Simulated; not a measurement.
SiO2 in space group P3_121 (No. 152; Si on 3b, O on 6c) under volume change, r²SCAN (plane waves, PAW), shape and atoms relaxed at each volume.

| V (Å³/atom) | E − E(relaxed) (meV/atom) | P (GPa) | gap on the k-mesh (eV) |
|---|---|---|---|
| 11.481 | 15.0 | 4.69 | 6.96 |
| 11.859 | 6.2 | 2.81 | 6.83 |
| 12.238 | 1.5 | 1.27 | 6.72 |
| 12.616 | 0.0 | 0.01 | 6.61 |
| 12.995 | 1.2 | -1.02 | 6.50 |
| 13.373 | ___ | ___ | ___ |
| 13.752 | ___ | ___ | ___ |

Question: Fill in the missing entries.

Answer: 
- 13.373, E − E(relaxed) (meV/atom): 4.7
- 13.373, P (GPa): -1.91
- 13.373, gap on the k-mesh (eV): 6.40
- 13.752, E − E(relaxed) (meV/atom): 9.9
- 13.752, P (GPa): -2.82
- 13.752, gap on the k-mesh (eV): 6.28

Question: What does a third-order Birch–Murnaghan fit give for V₀, B₀ and B′?

Answer: V₀ = 12.62 Å³/atom, B₀ = 39.3 GPa, B′ = 4.7.

Question: How does the gap respond to pressure near equilibrium?

Answer: dE_g/d ln V ≈ -3.7 eV, so dE_g/dP = −(dE_g/d ln V)/B₀ ≈ 95 meV/GPa (for the gap sampled on this mesh).

The r²SCAN relaxation kept the symmetry of its start.

Potentials: the later of the program's two PAW sets.
